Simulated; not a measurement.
TiS$_{2}$:
```xyz
3
Lattice="3.4148 0.0000 0.0000 -1.7074 2.9573 0.0000 0.0000 0.0000 5.7891" Properties=species:S:1:pos:R:3 pbc="T T T"
Ti     0.0000     0.0000     0.0000
S      0.0000     1.9715     1.4017
S      1.7074     0.9858     4.3874
```

Cartesian axes are those of the cell as given.

Problem. Give the high-frequency dielectric tensor and the Born effective charge tensors of the independent atoms from DFPT, DFT-r²SCAN+D4 with PAW potentials.

Solution. 
ε∞:
```
19.9  0.00  0.00
0.00  19.9  0.00
0.00  0.00  7.40
```
Z* of atom 1 (Ti), rows: field, columns: displacement, in e:
```
8.05  0.00  0.00
0.00  8.05  0.00
0.00  0.00  1.95
```
Z* of atom 2 (S), rows: field, columns: displacement, in e:
```
-4.03   0.00   0.00
 0.00  -4.03   0.00
 0.00   0.00  -0.97
```

Static charges for comparison (Bader): Ti1 +1.86, S2 -0.93 e. Born charges measure polarisation by displacement and can exceed these by far.

Space group P-3m1 (CdI2 type). Symmetry was held in the r²SCAN+D4 relaxation; phonons on a q-mesh show no instability. No spin polarisation was allowed.

Potentials: the later of the program's two PAW sets.
